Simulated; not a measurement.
Problem. AlRh (CsCl type, Pm-3m) is relaxed with LDA in a plane-wave PAW code. What lattice parameters of the conventional cell result?

Solution. a = 2.948 Å.

The first step of the workflow began from a Materials Project structure, measured or hypothetical; the Crystallography Open Database copy checked does not list it. Whether it is the stable phase at ambient conditions was not checked. The LDA relaxation kept the symmetry of its start; its stability against distortions is not shown here. No spin polarisation was allowed.

Potentials: the earlier of the program's two PAW sets. The files were generated under PBE; for other functionals the program regenerates the frozen cores, and for LDA and PBEsol the local potential too.
